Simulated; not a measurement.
MgS:
```
MgS
1.0
    3.69528     0.00000     0.00000
    0.00000     3.69528     0.00000
    0.00000     0.00000     6.74880
Mg S
2 2
Cartesian
  0.00000   1.84764   0.00000
  1.84764   0.00000   3.37440
  0.00000   0.00000   1.68720
  0.00000   0.00000   5.06160
```

Relaxed with HSE06. Special points in fractions of this cell's reciprocal vectors: Γ (0.000, 0.000, 0.000); X (0.000, 0.500, 0.000); M (0.500, 0.500, 0.000); Z (0.000, 0.000, 0.500); R (0.000, 0.500, 0.500); A (0.500, 0.500, 0.500).

Task: List the band energies nearest the valence-band maximum at these points for plane-wave PAW HSE06.

Result: In eV from the valence-band maximum; about four levels below and three above (degenerate sets whole), none deeper than 8.9 eV; points with the same levels are listed once.

```json
[
 {"k": "Γ", "below": "-1.29 -1.29 -0.57 -0.57 -0.55", "above": "2.02 5.78 5.89"},
 {"k": "X", "below": "-3.20 -0.88 -0.25 -0.24", "above": "2.35 5.84 5.93"},
 {"k": "M", "below": "-3.75 -2.56 -2.56 0.00", "above": "2.14 4.86 4.86"},
 {"k": "Z", "below": "-1.00 -1.00 -0.92 -0.92", "above": "3.39 3.39 7.28 7.28"},
 {"k": "R", "below": "-2.74 -2.58 -0.61 -0.55", "above": "4.07 4.43 6.82"},
 {"k": "A", "below": "-3.05 -3.05 -2.15 -2.15", "above": "2.96 2.96 6.85 6.85"}
]
```

Space group P4_2/mmc. The cell is a constructed one: a structure type filled with these elements; neither database checked (COD, Materials Project) lists it. COD files the formula under space group No. 225, so this cell is another polymorph or a model. Its standing as an ambient phase is unchecked. Symmetry was held in the HSE06 relaxation; whether a distortion lowers the energy is not shown. The hybrid was solved on a coarse mesh, the path and, where they were found, the r²SCAN edge points; its band edges are the extreme levels among these.

Potentials: the later of the program's two PAW sets.
